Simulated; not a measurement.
**A Pb vacancy in cubic perovskite CsPbBr3, 39 atoms, charge −2**

All numbers come from an electronic-structure code (PAW, plane waves, no spin–orbit coupling) at the single k point (¼, ¼, ¼) without its symmetry partners. The atoms were relaxed with PBEsol in a fixed cell; other functionals are single points on those atoms unless said otherwise. The valence top and gap of the host come from its small cell on a dense mesh, with the band extrema sought between the mesh points, lined up by the mean potential, PBEsol gap 1.44 eV, HSE06 gap 2.14 eV. The charge correction uses an assumed dielectric constant of 20.

Cell: a = 11.763 Å, b = 11.763 Å, c = 11.763 Å, α = 90.00°, β = 90.00°, γ = 90.00°.

Nearest atoms after relaxation, from the placed atom (for vacancies from the middle of the vacant sites): Br at 2.92 Å, Br at 2.93 Å, Br at 2.93 Å, Br at 2.93 Å, Br at 2.93 Å, Br at 2.94 Å.

Chemical potentials μ are those of reference phases of the elements at zero temperature by the same functional (the usual solids, diamond for C, grey Sn, and the molecules H2, N2, O2, F2, Cl2, Br2 and S8).

```tsv
functional	E(defect) − E(host) − Σ nμ + q·E_VBM (eV)	monopole (eV)	alignment (eV)	formation energy at E_F = VBM (eV)	moment (μB)	wall time, shared host
PBEsol	1.30	0.35	-0.42	1.23	0 (no spin)	32 s on NVIDIA H100 (relaxation)
HSE06	1.88	0.35	-0.40	1.83	0 (no spin)	55 s on NVIDIA H100
```

(1) How does the monopole term follow by hand for this cubic cell?

All elements are taken at their own reference at once; growth conditions shift these energies, within the limits that competing phases set.

The ideal cubic host may itself distort, and that gain is in these energies.

One k point and a cell of this size can leave errors of several tenths of an eV in such numbers.

## Answers

(1) q²·α·e²/(4πε₀)/(2εL) with the Madelung constant α = 2.837 and e²/4πε₀ = 14.40 eV·Å: 4 × 2.837 × 14.40 / (2 × 20 × 11.763) = 0.35 eV.
